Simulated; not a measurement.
A run. Input:

Input:
```yaml
crystal:
  lattice:
    - [3.8746025633, 0.0, 0.0]
    - [0.0, 3.9137399629, 0.0]
    - [0.0, 0.0, 28.0]
  periodic: [true, true, false]
  atoms:
    - { symbol: C, position: [0.0, 0.0, 0.5] }
    - { symbol: C, position: [0.5, 0.5, 0.5] }
    - { symbol: B, position: [0.1550520612, 0.6550520612, 0.5194235043] }
    - { symbol: B, position: [0.8449479388, 0.3449479388, 0.5194235043] }
    - { symbol: B, position: [0.6550520612, 0.8449479388, 0.4805764957] }
    - { symbol: B, position: [0.3449479388, 0.1550520612, 0.4805764957] }
kpoints:
  mp_grid: { grid: [10, 10, 1] }
hamiltonian:
  xc: r2scan
  dispersion: d4
  pseudopotentials: { kind: paw }
scf:
  occupations: { method: gaussian, width: 0.005 }
relax:
  f_tol: 0.005
  max_steps: 150
output:
  eigenvalues: true
  stress: true
  write_potential: true
  volumetric_format: []
```

Output (shortened):

```
WARN output.stress: scf.convergence.dr2_threshold = 2.5e-8 eV (the default of a walk held to its f_tol) is looser than the 6e-10 eV advised for a printed …
Pseudopotential: C, paw, valence charge 4
Pseudopotential: B, paw, valence charge 3
Functional definition: r2SCAN
Crystal: 6 atoms, lattice volume = 424.597 Å³
Basis set: ecut = 500 eV, 10679 PW (Γ), exchange–correlation on 120×120×864 points (64 copies of the dense FFT grid, shifted against one another)
Bands: 16, of which v1, the nominal top of the filled ones, is band 10 counted from 1 (9 counted from 0)
Symmetry: 4 space group operations
Space group: P21212 (ITA 18), of the structure as read, at distance tolerance 7.5e-5 Å
k-points: 36 of 100
SCF iter   1: F=—  HF=-1125.728179 eV  |F-HF|=—  |Δ(HF+E_count)|=         —  Δρ=5.64e-3  dr2=1.39e-1  dr2_τ=8.49e-1  ethr=1.77e-3  ⟨swp⟩=14.5  Hψ=6003  notcnv=0
preconditioner: auto → Resta (q_TF=auto, 1.640 Å⁻¹)
SCF iter   2: F=—  HF=-1125.878018 eV  |F-HF|=—  |Δ(HF+E_count)|=   1.50e-1  Δρ=2.56e-3  dr2=1.29e-2  dr2_τ=3.20e-3  ethr=6.95e-4  ⟨swp⟩=3.0  Hψ=1498  notcnv=0  defer=72
SCF iter   3: F=—  HF=-1125.884639 eV  |F-HF|=—  |Δ(HF+E_count)|=   6.62e-3  Δρ=1.10e-3  dr2=2.65e-3  dr2_τ=1.71e-4  ethr=6.44e-5  ⟨swp⟩=3.2  Hψ=1087  notcnv=0  defer=72
SCF iter   4: F=—  HF=-1125.887581 eV  |F-HF|=—  |Δ(HF+E_count)|=   2.94e-3  Δρ=9.30e-5  dr2=1.98e-5  dr2_τ=1.19e-6  ethr=1.32e-5  ⟨swp⟩=3.7  Hψ=1197  notcnv=0  defer=72
SCF iter   5: F=—  HF=-1125.887616 eV  |F-HF|=—  |Δ(HF+E_count)|=   3.53e-5  Δρ=2.36e-5  dr2=1.14e-6  dr2_τ=6.77e-8  ethr=9.88e-8  ⟨swp⟩=3.3  Hψ=1380  notcnv=0  defer=72
SCF iter   6: F=-1125.887619 eV  HF=-1125.887619 eV  |F-HF|=6.51e-8  |Δ(HF+E_count)|=   2.98e-6  Δρ=4.69e-6  dr2=5.74e-8  dr2_τ=4.85e-9  ethr=3.12e-9  ⟨swp⟩=26.4  Hψ=6949  notcnv=0
SCF 1 converged in 6 iterations: F = -1125.887619 eV  dr2 = 5.74e-8
relax step   1: F+E_penalty+E_count = -1125.88761905 eV  Δ(F+E_penalty+E_count) = +0.000e0 eV  max|allowed force component| = 1.792e-1 eV/Å  Δτ_max = 0.0000 Å  (6 SCF iters, dr2 threshold 6.25e-7 eV, accepted)
Crystal: 6 atoms, lattice volume = 424.597 Å³
iter 1 solved again at ethr=7.91e-6 eV; its pass at ethr=3.10e-3 eV (dr2=1.58e-3 eV) is discarded
SCF iter   1: F=—  HF=-1125.890689 eV  |F-HF|=—  |Δ(HF+E_count)|=         —  Δρ=6.52e-4  dr2=1.54e-3  dr2_τ=1.22e-3  ethr=7.91e-6  ⟨swp⟩=3.4  Hψ=2569  notcnv=0  defer=72
preconditioner: auto → Resta (q_TF=auto, 1.640 Å⁻¹)
SCF iter   2: F=—  HF=-1125.890751 eV  |F-HF|=—  |Δ(HF+E_count)|=   6.17e-5  Δρ=2.49e-4  dr2=1.60e-4  dr2_τ=3.26e-6  ethr=7.71e-6  ⟨swp⟩=3.0  Hψ=1001  notcnv=0  defer=72
SCF iter   3: F=—  HF=-1125.890768 eV  |F-HF|=—  |Δ(HF+E_count)|=   1.70e-5  Δρ=6.94e-5  dr2=9.39e-6  dr2_τ=6.97e-7  ethr=8.01e-7  ⟨swp⟩=2.9  Hψ=1217  notcnv=0  defer=72
SCF iter   4: F=-1125.890775 eV  HF=-1125.890775 eV  |F-HF|=1.97e-7  |Δ(HF+E_count)|=   6.96e-6  Δρ=1.77e-5  dr2=1.01e-6  dr2_τ=1.12e-7  ethr=1.00e-8  ⟨swp⟩=21.7  Hψ=6747  notcnv=0
SCF 2 converged in 4 iterations: F = -1125.890775 eV  dr2 = 1.01e-6
relax step   2: F+E_penalty+E_count = -1125.89077477 eV  Δ(F+E_penalty+E_count) = -3.156e-3 eV  max|allowed force component| = 9.141e-2 eV/Å  Δτ_max = 0.0080 Å  (4 SCF iters, dr2 threshold 2.01e-6 eV, accepted)
Crystal: 6 atoms, lattice volume = 424.597 Å³
SCF iter   1: F=—  HF=-1125.892434 eV  |F-HF|=—  |Δ(HF+E_count)|=         —  Δρ=8.36e-4  dr2=2.46e-3  dr2_τ=1.26e-3  ethr=7.78e-5  ⟨swp⟩=3.0  Hψ=1800  notcnv=0  defer=72
preconditioner: auto → Resta (q_TF=auto, 1.640 Å⁻¹)
SCF iter   2: F=—  HF=-1125.892329 eV  |F-HF|=—  |Δ(HF+E_count)|=   1.05e-4  Δρ=3.17e-4  dr2=2.50e-4  dr2_τ=4.50e-6  ethr=1.23e-5  ⟨swp⟩=3.9  Hψ=1548  notcnv=0  defer=72
SCF iter   3: F=—  HF=-1125.892345 eV  |F-HF|=—  |Δ(HF+E_count)|=   1.62e-5  Δρ=7.53e-5  dr2=1.07e-5  dr2_τ=8.19e-7  ethr=1.25e-6  ⟨swp⟩=2.7  Hψ=1162  notcnv=0  defer=72
SCF iter   4: F=—  HF=-1125.892353 eV  |F-HF|=—  |Δ(HF+E_count)|=   7.51e-6  Δρ=2.08e-5  dr2=1.42e-6  dr2_τ=1.66e-7  ethr=5.33e-8  ⟨swp⟩=2.9  Hψ=1094  notcnv=0  defer=72
SCF iter   5: F=-1125.892353 eV  HF=-1125.892353 eV  |F-HF|=1.24e-8  |Δ(HF+E_count)|=   5.60e-7  Δρ=4.25e-6  dr2=6.98e-8  dr2_τ=1.16e-8  ethr=2.61e-9  ⟨swp⟩=21.1  Hψ=6486  notcnv=0
SCF 3 converged in 5 iterations: F = -1125.892353 eV  dr2 = 6.98e-8
relax step   3: F+E_penalty+E_count = -1125.89235350 eV  Δ(F+E_penalty+E_count) = -1.579e-3 eV  max|allowed force component| = 7.363e-3 eV/Å  Δτ_max = 0.0066 Å  (5 SCF iters, dr2 threshold 5.22e-7 eV, accepted)
Crystal: 6 atoms, lattice volume = 424.597 Å³
SCF iter   1: F=—  HF=-1125.892349 eV  |F-HF|=—  |Δ(HF+E_count)|=         —  Δρ=7.05e-5  dr2=1.65e-5  dr2_τ=7.54e-6  ethr=1.65e-6  ⟨swp⟩=2.2  Hψ=1669  notcnv=0  defer=72
preconditioner: auto → Resta (q_TF=auto, 1.640 Å⁻¹)
SCF iter   2: F=—  HF=-1125.892369 eV  |F-HF|=—  |Δ(HF+E_count)|=   2.07e-5  Δρ=2.72e-5  dr2=1.61e-6  dr2_τ=3.83e-8  ethr=8.27e-8  ⟨swp⟩=2.9  Hψ=1367  notcnv=0  defer=72
SCF iter   3: F=—  HF=-1125.892370 eV  |F-HF|=—  |Δ(HF+E_count)|=   4.74e-7  Δρ=9.36e-6  dr2=1.78e-7  dr2_τ=1.03e-8  ethr=8.03e-9  ⟨swp⟩=2.5  Hψ=891  notcnv=0  defer=72
SCF iter   4: F=-1125.892370 eV  HF=-1125.892370 eV  |F-HF|=4.91e-9  |Δ(HF+E_count)|=   1.29e-7  Δρ=1.90e-6  dr2=1.60e-8  dr2_τ=2.62e-9  ethr=1.25e-10  ⟨swp⟩=17.0  Hψ=5687  notcnv=0
SCF 4 converged in 4 iterations: F = -1125.892370 eV  dr2 = 1.60e-8
relax step   4: F+E_penalty+E_count = -1125.89236985 eV  Δ(F+E_penalty+E_count) = -1.636e-5 eV  max|allowed force component| = 5.067e-4 eV/Å  Δτ_max = 0.0008 Å  (4 SCF iters, accepted)
Crystal: 6 atoms, lattice volume = 424.597 Å³
iter 1 solved again at ethr=8.02e-11 eV; its pass at ethr=3.10e-3 eV (dr2=1.60e-8 eV) is discarded
SCF iter   1: F=—  HF=-1125.892370 eV  |F-HF|=—  |Δ(HF+E_count)|=         —  Δρ=1.90e-6  dr2=1.60e-8  dr2_τ=2.62e-9  ethr=8.02e-11  ⟨swp⟩=1.0  Hψ=2915  notcnv=0
preconditioner: auto → Resta (q_TF=auto, 1.640 Å⁻¹)
SCF iter   2: F=-1125.892370 eV  HF=-1125.892370 eV  |F-HF|=1.48e-9  |Δ(HF+E_count)|=  8.49e-10  Δρ=7.13e-7  dr2=1.37e-9  dr2_τ=3.42e-10  ethr=8.02e-11  ⟨swp⟩=11.7  Hψ=4648  notcnv=0
SCF 5 converged in 2 iterations: F = -1125.892370 eV  dr2 = 1.37e-9
WARN: The output density's exchange-correlation potential varies sharply where the density is thin …
the relaxation is at rest under the 4 symmetry operations that the run kept from its start: a minimum is not shown …
SCF converged after 2 iterations
Stability not checked: this state was not tested for a lower state beside it, because too few of the mixer's solves of this state at the end of the SCF gave a …
Free energy (F): -1125.892370 eV
Harris-Foulkes:  -1125.892370 eV  (|F-HF|=1.48e-9)
Internal energy: -1125.892370 eV  (E = F + TS)
E sigma→0 (E₀):  -1125.892370 eV
Fermi energy:    -4.191234 eV
--- Per-component energies (eV) ---
  E_band       = -227.314081
  E_kinetic    = 368.254056
  E_local      = -15292.939780  (includes V_loc(G=0)·N_el)
  E_nonlocal   = 103.422861
  E_hartree    = 7447.450867
  E_xc         = -216.852621
  E_vxc        = -291.654115  (∫ρ·V_xc dr)
  E_paw        = -521.972476  (= ΣΔE_a)
  E_vpaw       = -24.621406  (= ΣTr[D̂ρ^β])
  E_aug_tail   = 0.000004  (compensation charges beyond the density's cutoff)
  E_vtau       = 15.322073  (kinetic-family band-sum trace: ∫τ·v_τ [+ j·A + Jᵃ·Aᵃ] dr)
  E_ewald      = 6987.081115
  E_disp       = -0.213080  (pairwise vdW)
  E_core_change = -0.123316  (= ΣΔE_core)
  E_smearing   =  0.000000  (= −TS)
  E_closure    =  0.000000  (closes the sum)
  Σ components = -1125.892370   (vs F -1125.892370, Δ=0.00e0)
  [band-id]    e_kinetic+e_local+e_nonlocal+2·e_hartree+e_vxc+e_vpaw+e_augmentation_tail+e_vtau = -227.314574   (vs E_band -227.314081, Δ=-4.92e-4)
--- Forces (eV/Å), atoms counted from 1 ---
  atom   1  C      0.00000000     0.00000000    -0.00048947
  atom   2  C      0.00000000     0.00000000     0.00048947
  atom   3  B      0.00034747     0.00051687     0.00044408
  atom   4  B     -0.00034747    -0.00051687     0.00044408
  atom   5  B      0.00034747    -0.00051687    -0.00044408
  atom   6  B     -0.00034747     0.00051687    -0.00044408
  max |Σ_I F_I| component: 3.98e-16 eV/Å
--- 2D stress c σ (N/m, compression-positive) ---
        0.912440       0.000000       0.000000
        0.000000       0.923856       0.000000
        0.000000       0.000000       0.000000
  P = ½ c Tr σ = 0.9181 N/m
--- Band table (eV; the first three rows and the last of 36) ---
  k-point 0: bands = ["-21.0894", "-16.2134", "-12.9846", "-12.8319", "-11.9468", "-9.3921", "-8.1357", "-8.0520", "-6.8002", "-6.6450", "-3.3648", "-1.1221 (-1.1221°)", "-1.0458 (-1.0458°)", "-0.9839 (-0.9839°)", "0.0398", "0.1431"]
  k-point 1: bands = ["-21.0176", "-16.4609", "-13.0189", "-12.7713", "-11.7056", "-9.3017", "-8.5335", "-8.0398", "-6.8307", "-6.4905", "-3.2572", "-1.1365 (-1.1365°)", "-1.0127 (-1.0127°)", "-0.9806 (-0.9806°)", "0.1576", "0.2547"]
  k-point 2: bands = ["-20.8031", "-17.0798", "-12.9579", "-12.5942", "-11.2286", "-9.3952", "-9.2793", "-7.6340", "-7.2838", "-6.0251", "-2.9894", "-1.3552 (-1.3552°)", "-0.8861 (-0.8861°)", "-0.8745 (-0.8745°)", "0.4543", "0.5638"]
  k-point 35: bands = ["-18.5125", "-18.5125", "-15.5650", "-15.5650", "-8.5641", "-8.5641", "-7.1990", "-7.1990", "-6.7032", "-6.7032", "-1.7481", "-1.7481", "0.8166", "0.8166", "3.2948", "3.2948"]
  ° read free of the cell's end (the report's vacuum.weakly_bound_levels)
--- Relaxed structure (4 steps of the walk, 4 accepted, 0 SCFs on fresh bases) ---
  F+E_penalty+E_count = -1125.89236985 eV   max|allowed force component| = 5.067e-4 eV/Å
  cell:  # Å, volume = 424.5972 Å³
    - [3.8746025633, 0.0, 0.0]
    - [0.0, 3.9137399629, 0.0]
    - [0.0, 0.0, 28.0]
  atoms:
    - { symbol: C, position: [-1.8886547940155228e-19, 0.0, 0.5005405599140383] }
    - { symbol: C, position: [0.49999999999999994, 0.49999999999999994, 0.4994594400859616] }
    - { symbol: B, position: [0.15531422152418198, 0.6558924604539568, 0.5197253757713491] }
    - { symbol: B, position: [0.8446857784758179, 0.3441075395460432, 0.5197253757713491] }
    - { symbol: B, position: [0.655314221524182, 0.8441075395460431, 0.4802746242286508] }
    - { symbol: B, position: [0.344685778475818, 0.15589246045395683, 0.4802746242286508] }
```

Cost: very roughly 7 core-minutes on shared cores.

This run is a variant of the relaxed cell: strain -1 % along x, +0 % along y, atoms relaxed.

The layer was typed in or built on a layer type; whether it exists free-standing was not checked. The strained cell keeps its size and symmetry.

Potentials: the later of the program's two PAW sets.

The program is a plane-wave DFT code.
